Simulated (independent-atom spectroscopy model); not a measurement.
**X-ray reflectivity of Rh / Cr / TaN / Si**

Calculated: specular X-ray reflectivity by Parratt recursion with Névot-Croce roughness and Henke factors; no beam divergence or background; θ is the grazing angle of incidence, not 2θ. Photon energy 10000 eV; layers from the top.

```tsv
layer	density (g/cm³)	thickness (nm)	roughness of its top (nm)
Rh	11.88	37.6	0.69
Cr	6.19	5.87	0.21
TaN	12.45	16.9	0.71
Si	2.33	substrate	0.92
```

(θ (°), log₁₀ R): (0.060, -0.01), (0.070, -0.01), (0.080, -0.01), (0.090, -0.01), (0.100, -0.01), (0.110, -0.02), (0.120, -0.02), (0.130, -0.02), (0.140, -0.02), (0.150, -0.02), (0.160, -0.02), (0.170, -0.03), (0.180, -0.03), (0.190, -0.03), (0.200, -0.03), (0.210, -0.03), (0.220, -0.04), (0.230, -0.04), (0.240, -0.04), (0.250, -0.05), (0.260, -0.05), (0.270, -0.05), (0.280, -0.06), (0.290, -0.06), (0.300, -0.07), (0.310, -0.07), (0.320, -0.08), (0.330, -0.09), (0.340, -0.11), (0.350, -0.13), (0.360, -0.16), (0.370, -0.23), (0.380, -0.38), (0.390, -0.55), (0.400, -0.58), (0.410, -0.76), (0.420, -1.08), (0.430, -1.03), (0.440, -0.86), (0.450, -0.93)

The reflectivity stays below one half from 0.38° on. Away from its ends the grid shows 1 minimum deeper than 0.02 in log₁₀ R, and log₁₀ R is -0.9 at 0.45°.
